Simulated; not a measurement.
B6P:
```
B6P
1.0
    2.98983     1.72618     3.94324
   -2.98983     1.72618     3.94324
    0.00000    -3.45236     3.94324
B P
12 2
Cartesian
 -1.59542   0.92112   4.27965
  1.59542  -0.92112   7.55007
  0.00000  -1.84223   4.27965
  0.00000   1.84223   7.55007
  1.59542   0.92112   4.27965
 -1.59542  -0.92112   7.55007
 -0.93819   0.54166   1.38844
  0.93819  -0.54166  10.44127
  0.00000  -1.08333   1.38844
  0.00000   1.08333  10.44127
  0.93819   0.54166   1.38844
 -0.93819  -0.54166  10.44127
  0.00000   0.00000   4.79276
  0.00000   0.00000   7.03696
```

x, y and z are the axes in which the lattice vectors are written.

Problem. Give the high-frequency dielectric tensor and the Born effective charge tensors of the independent atoms from DFPT, r²SCAN (plane waves, PAW).

Solution. 
ε∞:
```
7.30  0.00  0.00
0.00  7.30  0.00
0.00  0.00  7.27
```
Z* of atom 1 (B), rows: field, columns: displacement, in e:
```
 0.05  -0.33   0.13
-0.33  -0.33  -0.08
 0.28  -0.16  -0.39
```
Z* of atom 7 (B), rows: field, columns: displacement, in e:
```
-0.05  -0.14  -0.20
-0.14  -0.21   0.12
-0.32   0.18   0.01
```
Z* of atom 13 (P), rows: field, columns: displacement, in e:
```
0.81  0.00  0.00
0.00  0.81  0.00
0.00  0.00  1.13
```

Static charges for comparison (Bader): B1 +0.13, B7 +0.13, P13 -0.79 e. Born charges measure polarisation by displacement and can exceed these by far.

Space group R-3m. The first step of the workflow began from a Materials Project structure, measured or hypothetical; the Crystallography Open Database copy checked does not list it. Its standing as an ambient phase is unchecked. The cell was relaxed with r²SCAN under the symmetry of its start; phonons on a q-mesh show no instability.

Potentials: the later of the program's two PAW sets.
